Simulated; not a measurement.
CdSiP2:
```cif
data_Cd2P4Si2
_chemical_formula_sum 'Cd2 Si2 P4'
_space_group_name_H-M_alt 'P 1'
_space_group_IT_number 1
_cell_length_a 6.59463
_cell_length_b 6.59463
_cell_length_c 6.59463
_cell_angle_alpha 129.327
_cell_angle_beta 129.327
_cell_angle_gamma 74.485
loop_
_space_group_symop_operation_xyz
  'x, y, z'
loop_
_atom_site_label
_atom_site_type_symbol
_atom_site_fract_x
_atom_site_fract_y
_atom_site_fract_z
_atom_site_occupancy
Cd1 Cd 0.75000 0.25000 0.50000 1
Cd2 Cd 0.00000 0.00000 0.00000 1
Si1 Si 0.25000 0.75000 0.50000 1
Si2 Si 0.50000 0.50000 0.00000 1
P1 P 0.16768 0.12500 0.54268 1
P2 P 0.58232 0.62500 0.45732 1
P3 P 0.37500 0.83232 0.95732 1
P4 P 0.87500 0.41768 0.04268 1
```

This is the PBEsol-relaxed structure.

### Question
All from PBEsol in a plane-wave PAW code, unless another level is named. Estimate the electronic dielectric constant ε∞ (DFPT).

### Answer
11.2 (xx = yy), 10.9 (zz).

### Question
What about the Born charges (a third of the trace)?

### Answer
Cd +1.89, Si +2.32, P -2.11 e.

Space group I-42d (chalcopyrite). The cell was relaxed with PBEsol under the symmetry of its start. Spin–orbit coupling is left out wherever it is not named.

Potentials: the later of the program's two PAW sets.
